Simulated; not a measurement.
A starting guess for Pd:

```xyz
1
Lattice="0.0000 1.9450 1.9450 1.9450 0.0000 1.9450 1.9450 1.9450 0.0000" Properties=species:S:1:pos:R:3 pbc="T T T"
Pd     0.0000     0.0000     0.0000
```

Q: What pressure does LDA in a plane-wave PAW code find here?

A: -7.9 GPa.

Q: Cell and atoms are relaxed under the start's symmetry. What changes?

A: The volume shrinks by 3.8 % and the energy changes by -14 meV/atom; space group Fm-3m. Structure at the end of this first relaxation, on a 14×14×14 k-mesh:
```xyz
1
Lattice="0.0000 1.9201 1.9201 1.9201 0.0000 1.9201 1.9201 1.9201 0.0000" Properties=species:S:1:pos:R:3 pbc="T T T"
Pd     0.0000     0.0000     0.0000
```

Symmetry was held in the LDA relaxation. The run is not spin-polarised.

Potentials: the later of the program's two PAW sets.
